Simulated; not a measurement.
How far is this CoSi from the hull?

Method: DFT PBE, scalar-relativistic, plane waves, PAW. All cells share a 420 eV cutoff and Γ-centred k meshes spaced at most about 0.3 Å⁻¹ (about 0.25 or finer for metals, 2π included). No spin polarisation.

Formation energies are uncorrected and refer to the elements' standard structures at the same level.

Temperature and zero-point effects are left out.

The competitors are the elements and 5 reference phases of this chemical system (from databases or known types: Co2Si, Co3Si, CoSi, CoSi2, CoSi3), relaxed at the same level; other known phases may be missing.

The candidate was reached from: random cell.

```cif
data_structure
_symmetry_space_group_name_H-M 'P4/nmm:1'
_symmetry_Int_Tables_number 129
_cell_length_a 3.6447
_cell_length_b 3.6447
_cell_length_c 3.2788
_cell_angle_alpha 90.000
_cell_angle_beta 90.000
_cell_angle_gamma 90.000
_cell_volume 43.56
loop_
_atom_site_label
_atom_site_type_symbol
_atom_site_symmetry_multiplicity
_atom_site_Wyckoff_symbol
_atom_site_fract_x
_atom_site_fract_y
_atom_site_fract_z
_atom_site_occupancy
Co1 Co 2 c 0.50000 0.00000 0.94473 1
Si1 Si 2 b 0.00000 0.00000 0.50000 1
```

Q: Is it stable, and against what?

A: Not the lowest form: another structure of the same formula lies lower. Its formation energy is -0.405 eV/atom. The lowest competing phase at this composition is this:

```csv
phase,space group,source,share of atoms,ΔE_f (eV/atom)
CoSi,P2_13 (No. 198),Materials Project,1.0000,-0.606
```

The candidate lies 0.20 eV/atom above this phase. The candidate matches no cell in the subsets of the Crystallography Open Database and the Materials Project at hand. The margin is far too high for a likely synthesis.
